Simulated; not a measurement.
With LDA (plane waves, PAW), Cs in the fcc (Cu type) structure (Fm-3m) relaxes to a = 7.294 Å. Cs has 12 nearest neighbours from 5.16 Å (cuboctahedral).

Electronic character: metallic (no gap).

The relaxed-ion elastic constants in GPa are C11 = 2.7, C12 = 2.2, C44 = 1.8. The elastic constants imply a Debye temperature near 45.0 K.

The workflow started from a Materials Project entry (that database holds measured and hypothetical structures alike); the Crystallography Open Database files this formula in space group No. 225, but the cells were not matched. It is not the phase usual at ambient conditions (space group No. 229). The cell was relaxed with LDA under the symmetry of its start; whether a distortion lowers the energy is not shown. As this level gives no gap, shear constants depend on the k-mesh and smearing (Fermi–Dirac, 0.1 eV here). Spin–orbit coupling is left out wherever it is not named.

Potentials: the earlier of the program's two PAW sets. The files were generated under PBE; for other functionals the program regenerates the frozen cores, and for LDA and PBEsol the local potential too.
